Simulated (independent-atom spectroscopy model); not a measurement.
V: photoelectron survey

Material: V, density 6.11 g/cm³ (nominal value). Simulated survey. Each area is atoms × Dirac-Hartree-Slater cross section × dipole angular factor (unpolarised light) × TPP-2M mean free path, with flat transmission and tabulated elemental binding energies, so there are no chemical shifts. The TPP-2M gap parameter is set to 0, which shortens the paths if the solid is an insulator. At this photon energy non-dipole terms are ignored and TPP-2M is extrapolated. Listed are full shells bound by more than 14 eV, with kinetic energy above 150 eV and area above 1 % of the strongest (a doublet is listed only if both partners pass the cuts on binding and kinetic energy, and then whole if its stronger partner passes 1 %); Auger lines and the 2s levels of N, O and F are left out, and shallow levels are bands in real solids.

Conditions: photon energy 9251.7 eV, 54.7° between source and analyser.

| binding energy (eV) | assignment | relative intensity |
| --- | --- | --- |
| 66.3 | V 3s | 2.1 |
| 512.1 | V 2p3/2 | 4.3 |
| 519.8 | V 2p1/2 | 2.3 |
| 626.7 | V 2s | 14.2 |
| 5465.0 | V 1s | 100.0 |
